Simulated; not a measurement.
Si (Ia-3), relaxed and computed with several functionals (plane waves, PAW).

```csv
functional,a (Å),B₀ by P(V) fit (GPa)
PBEsol,6.603,90.0
PBE,6.660,84.1
r²SCAN,6.647,91.5
```

Not the usual ambient phase: Si, Ia-3 (Si on 16c). All cells were relaxed under the symmetry of their starts (and spin orders); stability against distortions was not tested throughout.

Potentials: the earlier of the program's two PAW sets. The files were generated under PBE; for other functionals the program regenerates the frozen cores, and for LDA and PBEsol the local potential too.

The program is a plane-wave DFT code.
